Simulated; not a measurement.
Pressure against volume in AlH₃

The cell was reached from a generator's guess, though it ends in a space group that the part of the Crystallography Open Database at hand lists for this formula.

Level of theory: DFT PBE, scalar-relativistic, plane waves, PAW. Plane waves to 420 eV, a 6×6×6 mesh through Γ for the 8-atom cell and 0.02 eV Gaussian smearing; no spin polarisation.

```
Al H
1.0
     2.24432    1.29576    3.94703
    -2.24432    1.29576    3.94703
     0.00000   -2.59152    3.94703
Al H
2 6
Direct
  0.50000 0.50000 0.50000
  0.00000 0.00000 0.00000
  0.37579 0.12421 0.75000
  0.75000 0.37579 0.12421
  0.12421 0.75000 0.37579
  0.62421 0.87579 0.25000
  0.25000 0.62421 0.87579
  0.87579 0.25000 0.62421
```

The cell was set to several volumes, with shape and atoms relaxed at each where symmetry leaves them free. Pressure is positive in compression, and energies count from the lowest row.

| row | V (Å³/atom) | P (GPa) | ΔE (meV/atom) | gap on mesh (eV) |
| --- | --- | --- | --- | --- |
| 1 | 7.576 | 4.73 | 13.4 | 2.82 |
| 2 | 7.834 | ? | ? | ? |
| 3 | 8.092 | 1.87 | 2.9 | 2.57 |
| 4 | 8.351 | 0.83 | 0.7 | 2.37 |
| 5 | 8.609 | 0.02 | 0.0 | 2.16 |
| 6 | 8.867 | -0.65 | 0.5 | 1.90 |
| 7 | 9.125 | -1.17 | 2.0 | 1.64 |
| 8 | 9.470 | -1.73 | 5.2 | 1.30 |

Task: Find B = −V·ΔP/ΔV from rows 4 and 6 and from rows 1 and 3, and from the two its slope B′ and its value B0 at zero pressure.

Result: Rows 4 and 6 give −(8.351 + 8.867)/2 × (-0.65 − (0.83))/(8.867 − 8.351) = 24.7 GPa at a mean pressure of 0.09 GPa. Rows 1 and 3 give −(7.576 + 8.092)/2 × (1.87 − (4.73))/(8.092 − 7.576) = 43.4 GPa at a mean pressure of 3.30 GPa. So B′ = (43.4 − 24.7)/(3.30 − (0.09)) = 5.83 and B0 = 24.7 − 5.83 × (0.09) = 24.2 GPa. A third-order Birch–Murnaghan fit to all the energies gives B0 = 24.8 GPa and B′ = 6.2.

Task: Estimate the pressure and energy of row 2.

Result: From row 5, V0 = 8.609 × (1 + (0.02)/24.2) = 8.616 Å³/atom. Murnaghan's form P = (B0/B′)·[(V0/V)^B′ − 1] gives (24.2/5.83) × [(8.616/7.834)^5.83 − 1] = 3.08 GPa; the computed pressure is 3.16 GPa, so the estimate is off by -0.08 GPa. The work of compression from row 3, with the mean of the two pressures, gives ΔE = 2.9 + (3.08 + 1.87)/2 × (8.092 − 7.834)/160.2 × 1000 = 6.9 meV/atom (1 eV/Å³ = 160.2 GPa); the computed value is 7.0 meV/atom.

Task: Fit the gap against pressure through the other rows and estimate it at the computed pressure of row 2.

Result: Over the 7 rows the mean pressure is 0.5571 GPa and the mean gap is 2.109 eV. The sums of products of deviations are S_xx = 29.17 and S_xy = 6.529, so the slope is 6.529/29.17 = 0.2238 (r = 0.93, rms misfit 0.19 eV). At 3.16 GPa the line gives 2.109 + (0.2238) × (3.16 − 0.5571) = 2.69 eV. The computed value is 2.70 eV, so the line is off by -0.01 eV, no more than the largest miss among the fitted rows (0.30 eV). The rows follow a line poorly: the gap bends, or the lowest transition changes along the series.

Kohn–Sham gaps at this level usually fall short of measured ones. All volumes keep the k mesh of the relaxed cell. A later test with randomly moved atoms came back to the same energy, though modes that don't fit the test's cell weren't probed.

Wall times with 8 atoms in the input, where recorded: PBE cell relaxation (2 runs), 3.2 to 9.9 s each; PBE fixed-volume relaxation (7 runs), 6.8 to 15 s each. They ran on one thread of Arm Neoverse V1. Launch command: `dft run input.yaml --threads 1 --pin off --max-ram 2560MiB --backend cpu --events-out ev --progress --plain --runs-dir out`. Each time covers all that its run computed. The hosts were shared, so the times are rough. The program was a development build.
